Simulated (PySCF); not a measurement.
**What different calculations give for C6H6O (SMILES C=C=C1C=COC1)**

```csv
quantity,value,level,conditions
dipole moment,0.34 D,"M06-2X/def2-TZVP, PySCF",[1]
dipole moment,0.08 D,"PBE/def2-TZVP, PySCF",[1]
highest occupied level,-6.90 eV,"M06-2X/def2-TZVP, PySCF",[1]
highest occupied level,-4.75 eV,"PBE/def2-TZVP, PySCF",[1]
mean static polarisability,78.3 bohr³,"M06-2X/def2-TZVP, PySCF",[1]
mean static polarisability,81.7 bohr³,"PBE/def2-TZVP, PySCF",[1]
orbital gap,7.30 eV,"M06-2X/def2-TZVP, PySCF",[1]
orbital gap,3.43 eV,"PBE/def2-TZVP, PySCF",[1]
```

[1] gas phase, geometry B3LYP-D3(BJ)/def2-SVP.

Each value carries the errors of the level beside it; levels differ from row to row.
